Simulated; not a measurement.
Clean, relaxed (110) surface of LiPb, space group R-3m (No. 166) (top face towards +c; atoms held fixed, by place in the list: 1, 2, 3, 4):

```yaml
crystal:
  lattice:
    - [3.57506, 0.00000, 0.00000]
    - [0.00165, 5.05648, 0.00000]
    - [0.00000, 0.00000, 24.58297]
  atoms:
    - { symbol: Li, position: [0.50000, 0.00000, 0.34577] }
    - { symbol: Pb, position: [0.00000, 0.50000, 0.34577] }
    - { symbol: Li, position: [0.50000, 0.50000, 0.44859] }
    - { symbol: Pb, position: [0.00000, 0.00000, 0.44859] }
    - { symbol: Li, position: [0.50000, 0.00000, 0.54976] }
    - { symbol: Pb, position: [0.00000, 0.50000, 0.55819] }
    - { symbol: Li, position: [0.50000, 0.50000, 0.65615] }
    - { symbol: Pb, position: [0.00000, 0.00000, 0.65344] }
```

Computed with DFT PBE, scalar-relativistic, plane waves, PAW. Cutoff 420 eV; k points 8×6×1 on the computed 8-atom cell (Γ-centred); Gaussian smearing, width 0.10 eV; no spin polarisation. The cell repeats along c with a dipole correction in the vacuum.

CO is put at the bridge (Pb-Li) at (0.25, 0.75) site, one adsorbate per 18.1 Å², and relaxed. E_ads counts from the clean slab and the free adsorbate (spin-polarised where it has unpaired electrons); negative means bound. Heights count from the highest slab atom after relaxation. Bonded neighbours lie within 1.25 times the sum of covalent radii (1.35 for H) and, on that scale, within 12 % of the closest. With the adsorbate the cell is lengthened along c to keep the vacuum.

Task: How strongly does it bind, and where does its anchoring atom end?

Result: -0.41 eV; at (0.50, 0.60), 1 bonded neighbour (Li).

Task: How high does its anchoring atom sit over the highest slab atom, and what is the shortest contact with the surface?

Result: 2.02 Å; C–Li 2.06 Å.

Task: The clean face has a work function of 3.68 eV. How does the adsorbate change it?

Result: By +0.58 eV.

Task: Does the adsorbate stay in one piece?

Result: Yes.

Each end is the local minimum or symmetric point that its start leads to. The slab is only 7.6 Å thick, so the energies aren't converged with thickness.

For at least one of the starts the bottom face's work function also shifts by over 0.1 eV: the slab is too thin to screen the adsorbate, so the work functions aren't converged with thickness.

Cost: 4 runs of about 19 core-minutes in all, on Intel Xeon 6975P-C (Granite Rapids) (shared hosts).